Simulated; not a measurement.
Sensitivity of the gradients in SnSe to the input

Cell: an entry of the Crystallography Open Database (COD) (the entry's cell lengths or inner coordinates differ somewhat from later room-temperature determinations), taken as it stands.

Space group Pnma (No. 62); a = 11.4200, b = 4.1900, c = 4.4600 Å.

| site | Wyckoff | site symmetry | x | y | z |
| --- | --- | --- | --- | --- | --- |
| Sn | 4c | .m. | 0.1230 | 0.2500 | 0.0910 |
| Se | 4c | .m. | 0.3570 | 0.2500 | 0.0160 |

One atom of each set is listed.

Reference run. Method: Kohn–Sham DFT, PBE, plane waves and PAW, scalar-relativistic, 420 eV cutoff, Γ-centred 3×7×6 k-points, Fermi–Dirac smearing 0.02 eV.

(1) The input is changed as follows: `hamiltonian.dispersion`: not typed → d3bj; `scf.lower_state_search`: not typed → off; `kpoints.mp_grid.grid`: [3, 7, 6] → [4, 10, 9]. What happens to V_zz (10²¹ V/m²) and η?

Results:

(1) 

| site | V_zz reference | η reference | V_zz changed | η changed |
| --- | --- | --- | --- | --- |
| Sn | -12.43 | 0.04 | -12.50 | 0.04 |
| Se | -4.80 | 0.20 | -4.68 | 0.22 |

The largest change of V_zz is on Se, from -4.80 to -4.68. In per cent, |V_zz| changes by +1 on Sn, -3 on Se (all sites that start above 0.5). The dispersion term itself leaves the density as it is. SCF iterations: 6 and 6.

On the reference run: The largest force is 0.3 eV/Å, so the atoms aren't at the calculated equilibrium and relaxing them would move these values. Without spin–orbit coupling (the program notes it for Sn) the gradients can shift by some per cent, and by up to a factor of two, as the program warns.

Timing: of two timed runs behind this (inputs of 8 atoms), the shorter took 47 s of wall time and the longer 2.3 min, on one thread of Arm Neoverse V1. Launch command: `dft run input.yaml --threads 1 --pin off --max-ram 3072MiB --backend cpu --events-out ev --progress --plain --runs-dir out`. The hosts were shared, so the times are rough. The program was a development build.
